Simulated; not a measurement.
SrMgSb: settings compared

input.yaml:

```yaml
crystal:
  lattice:
    - [4.901771, 0.0, 0.0]
    - [0.0, 4.901771, 0.0]
    - [0.0, 0.0, 8.04847]
  atoms:
    - { symbol: Mg, position: [0.0, 0.0, 0.0] }
    - { symbol: Mg, position: [0.5, 0.5, 0.0] }
    - { symbol: Sr, position: [0.5, 0.0, 0.63839] }
    - { symbol: Sr, position: [0.0, 0.5, 0.36161] }
    - { symbol: Sb, position: [0.5, 0.0, 0.22429] }
    - { symbol: Sb, position: [0.0, 0.5, 0.77571] }
  symmetry: { tolerance: 0.0003 }
kpoints:
  mp_grid: { grid: [4, 4, 3], shift: [0, 0, 0] }
magnetization:
  spin_polarized: false
scf:
  occupations: { method: fermi_dirac, width: 0.0128 }
hamiltonian:
  pseudopotentials: { kind: paw }
  xc: r2scan
basis:
  ecutwfc: 500
output:
  forces: true
  stress: true
  eigenvalues: true
  write_density: true
  write_potential: true
  elf: true
  volumetric_format: npy
relax:
  max_steps: 40
  cell: {}
```

Launch command:

```bash
dft run input.yaml --threads 1 --pin off --max-ram 2560MiB --backend cpu --events-out ev --progress --plain --runs-dir out
```

Origin of the cell: a known structure type with other elements, at an estimated volume, so it need not be a known compound.

Output of this run (shortened):

```
Pseudopotentials: kind: paw
Pseudopotential: Mg, paw, valence charge 10, recommended cutoff 500 eV (meta_gga), Mg.paw
Pseudopotential: Sr, paw, valence charge 10, recommended cutoff 500 eV (meta_gga), Sr.paw
Pseudopotential: Sb, paw, valence charge 15, recommended cutoff 500 eV (meta_gga), Sb.paw
Functional definition: r2SCAN
  exchange = r2scan_x(k0 = k0, k1 = k1, a1 = a1)
  correlation = r2scan_c
Crystal: 6 atoms, lattice volume = 193.383 Å³
Basis set: ecut = 500 eV, 4885 PW (Γ), exchange–correlation on 144×144×240 points (64 copies of the dense FFT grid, shifted against one another)
Bands: 42, of which v1, the nominal top of the filled ones, is band 35 counted from 1 (34 counted from 0)
Symmetry: 16 space group operations
[… 11 lines left out …]
Initial density: superposition of atomic densities (neutral atoms: chi_scale 0, normalization atom), corrected by the library's trained network
Functional: x = r2scan, c = r2scan; τ floored in thin density (d = 2e-4 eV/Å³)
SCF iter   1: F=—  HF=-23965.157937 eV  Δρ=5.43e-3  dr2=1.53e-1  dr2_τ=1.16e-2
SCF iter   2: F=—  HF=-23965.248090 eV  Δρ=2.94e-3  dr2=2.95e-2  dr2_τ=3.36e-4  defer=17
SCF iter   3: F=—  HF=-23965.254669 eV  Δρ=8.97e-4  dr2=2.73e-3  dr2_τ=8.95e-5  defer=17
SCF iter   4: F=—  HF=-23965.256328 eV  Δρ=2.64e-4  dr2=3.17e-4  dr2_τ=5.65e-6  defer=17
SCF iter   5: F=—  HF=-23965.256583 eV  Δρ=9.82e-5  dr2=2.33e-5  dr2_τ=1.32e-6  defer=17
SCF iter   6: F=—  HF=-23965.256636 eV  Δρ=3.38e-5  dr2=3.86e-6  dr2_τ=1.81e-7  defer=17
SCF iter   7: F=—  HF=-23965.256640 eV  Δρ=1.18e-5  dr2=7.91e-7  dr2_τ=1.86e-8  defer=17
SCF iter   8: F=-23965.256640 eV  HF=-23965.256640 eV  Δρ=3.95e-6  dr2=6.21e-8  dr2_τ=1.91e-9
relax step   1: F+E_penalty+E_count = -23965.256640 eV  Δ(F+E_penalty+E_count) = +0.000e0 eV  max|allowed force component| = 4.146e-1 eV/Å  Δτ_max = 0.0000 Å  P = -2.140 GPa  Ω = 193.383 Å³ […]
relax step   2: F+E_penalty+E_count = -23965.505196 eV  Δ(F+E_penalty+E_count) = -2.486e-1 eV  max|allowed force component| = 9.785e-2 eV/Å  Δτ_max = 0.0694 Å  P = -0.718 GPa  Ω = 182.850 Å³ […]
relax step   3: F+E_penalty+E_count = -23965.506269 eV  Δ(F+E_penalty+E_count) = -1.073e-3 eV  max|allowed force component| = 1.311e-1 eV/Å  Δτ_max = 0.0805 Å  P = +1.480 GPa  Ω = 172.723 Å³ […]
relax step   4: F+E_penalty+E_count = -23965.544646 eV  Δ(F+E_penalty+E_count) = -3.838e-2 eV  max|allowed force component| = 1.724e-2 eV/Å  Δτ_max = 0.0479 Å  P = -0.053 GPa  Ω = 179.432 Å³ […]
relax step   5: F+E_penalty+E_count = -23965.545820 eV  Δ(F+E_penalty+E_count) = -1.175e-3 eV  max|allowed force component| = 8.860e-3 eV/Å  Δτ_max = 0.0076 Å  P = +0.021 GPa  Ω = 179.281 Å³ […]
relax step   6: F+E_penalty+E_count = -23965.544768 eV  Δ(F+E_penalty+E_count) = +1.052e-3 eV  max|allowed force component| = 9.096e-3 eV/Å  Δτ_max = 0.0000 Å  P = +0.021 GPa  Ω = 179.281 Å³  stress off target by 3.60e-2 GPa […]
SCF 6 converged in 7 iterations: F = -23965.544768 eV  dr2 = 3.88e-12
basis re-selected at this cell: Δ(F+E_penalty+E_count) = +1.052e-3 eV, ΔP = -0.000 GPa vs the last step (what re-selecting the basis moved, of the pressure what is left beyond the Pulay corre […]
SCF converged after 7 iterations
Free energy (F): -23965.544768 eV
Harris-Foulkes:  -23965.544768 eV  (|F-HF|=7.28e-12)
Internal energy: -23965.538053 eV  (E = F + TS)
E sigma→0 (E₀):  -23965.541411 eV
Entropy (-TS):   -0.006715 eV (-1.119 meV/atom)
Fermi energy:    8.706226 eV
--- Per-component energies (eV) ---
  E_band       = -1313.783813
  E_kinetic    = 1055.222212
  E_local      = -8413.917698  (includes V_loc(G=0)·N_el)
  E_nonlocal   = 1321.706944
  E_hartree    = 3257.102990
  E_xc         = -635.317464
  E_vxc        = -638.247897  (∫ρ·V_xc dr)
  E_paw        = -15231.329474  (= ΣΔE_a)
  E_vpaw       = -1190.331908  (= ΣTr[D̂ρ^β])
  E_aug_tail   = -0.000005  (compensation charges beyond the density's cutoff)
  E_vtau       = 37.578517  (kinetic-family band-sum trace: ∫τ·v_τ [+ j·A + Jᵃ·Aᵃ] dr)
  E_ewald      = -5319.673143
  E_core_change = 0.667585  (= ΣΔE_core)
  E_smearing   = -0.006715  (= −TS)
  Σ components = -23965.544768   (vs F -23965.544768, Δ=0.00e0)
--- Forces (eV/Å), atoms counted from 1 ---
  atom   1  Mg     0.000000     0.000000     0.000000
  atom   2  Mg     0.000000     0.000000     0.000000
  atom   3  Sr     0.000000     0.000000     0.009096
  atom   4  Sr     0.000000     0.000000    -0.009096
  atom   5  Sb     0.000000     0.000000     0.000663
  atom   6  Sb     0.000000     0.000000    -0.000663
  max |Σ_I F_I| component: 1.73e-18 eV/Å
--- Stress (GPa, compression-positive) ---
        0.013403       0.000000       0.000000
        0.000000       0.013403       0.000000
        0.000000       0.000000       0.036024
  P = ⅓ Tr σ = 0.0209 GPa (0.209 kbar)
--- Relaxed structure (5 steps of the walk, 5 accepted, 1 SCFs on fresh bases) ---
  F+E_penalty+E_count = -23965.544768 eV   max|allowed force component| = 9.096e-3 eV/Å   (the final SCF, on the basis selected at the relaxed cell)
  cell:  # Å, volume = 179.2805 Å³
    - [4.631780, 0.0, 0.0]
    - [0.0, 4.631780, 0.0]
    - [0.0, 0.0, 8.356749]
  atoms:
    - { symbol: Mg, position: [0.0, 0.0, 0.0] }
    - { symbol: Mg, position: [0.5, 0.5, 0.0] }
    - { symbol: Sr, position: [0.5, 0.0, 0.648905] }
    - { symbol: Sr, position: [0.0, 0.5, 0.351095] }
    - { symbol: Sb, position: [0.5, 0.0, 0.226455] }
    - { symbol: Sb, position: [0.0, 0.5, 0.773545] }
```

The same input was run again with these changes:

1. `scf.eigensolver.kind` default → davidson; `basis.precision` default → f64
2. `relax.f_tol` default → 0.05; `relax.max_displacement` default → 0.05
3. `basis.ecutrho_ratio` default → 6
4. `scf.convergence.dr2_threshold` default → -1.0e-06; `scf.max_iter` default → 100

```json
{"run": "base", "end": "converged", "SCF iterations": "44", "volume (Å³/atom)": "29.88", "max force component (eV/Å)": "0.009", "moment (μB)": "–", "ΔE(σ→0) (meV/atom)": "0"}
{"run": "1", "end": "converged", "SCF iterations": "45", "volume (Å³/atom)": "29.88", "max force component (eV/Å)": "0.009", "moment (μB)": "–", "ΔE(σ→0) (meV/atom)": "0.00"}
{"run": "2", "end": "converged", "SCF iterations": "48", "volume (Å³/atom)": "29.90", "max force component (eV/Å)": "0.002", "moment (μB)": "–", "ΔE(σ→0) (meV/atom)": "-0.01"}
{"run": "3", "end": "converged", "SCF iterations": "44", "volume (Å³/atom)": "29.88", "max force component (eV/Å)": "0.009", "moment (μB)": "–", "ΔE(σ→0) (meV/atom)": "-0.01"}
{"run": "4", "end": "input refused", "SCF iterations": "0", "volume (Å³/atom)": "–", "max force component (eV/Å)": "–", "moment (μB)": "–", "ΔE(σ→0) (meV/atom)": "–"}
```

Energies are compared only where functional, datasets, charge and starting cell are the same.

Caveats of the base run: no spin-orbit coupling, though heavy elements are present; the k mesh is coarse if the cell is a metal; the relaxation held the start's symmetry, so the end may be a saddle point.

The base run took 100 s of wall time on 1 CPU thread(s) of a shared host, from the program's own first density.
